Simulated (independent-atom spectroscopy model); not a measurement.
Model calculation of the specular X-ray reflectivity by Parratt recursion with Névot-Croce roughness and Henke factors; no beam divergence or background; θ is the grazing angle of incidence, not 2θ. Photon energy 17479.3 eV (λ = 0.7093 Å).

Task: A film of GaP lies on GaN (density 6.15 g/cm³, roughness 0.67 nm). What thickness, density and surface roughness give this curve?

(θ (°), log₁₀ R): (0.060, -0.02), (0.070, -0.02), (0.080, -0.03), (0.090, -0.03), (0.100, -0.04), (0.110, -0.06), (0.120, -0.10), (0.130, -0.70), (0.140, -0.46), (0.150, -0.46), (0.160, -0.94), (0.170, -1.20), (0.180, -1.07), (0.190, -2.14), (0.200, -1.73), (0.210, -1.49), (0.220, -2.07), (0.230, -2.48), (0.240, -1.85), (0.250, -2.01), (0.260, -2.94), (0.270, -2.40), (0.280, -2.14), (0.290, -2.49), (0.300, -3.24), (0.310, -2.54), (0.320, -2.43), (0.330, -2.87), (0.340, -3.33), (0.350, -2.73), (0.360, -2.69), (0.370, -3.17), (0.380, -3.45), (0.390, -2.92), (0.400, -2.91), (0.410, -3.40), (0.420, -3.59), (0.430, -3.11), (0.440, -3.11), (0.450, -3.57)

Result: The curve was made with thickness 48.7 nm, density 3.86 g/cm³ and roughness 0.2 nm. In a fit the fringe spacing fixes the thickness, the fringe contrast the density (the film is lighter than the substrate, whose critical angle can dominate), and the decay at high angle the roughness. Three successive clear minima on this grid, from 0.34° to 0.42°, give λ/(2Δsin θ) ≈ 51 nm without a refraction correction.
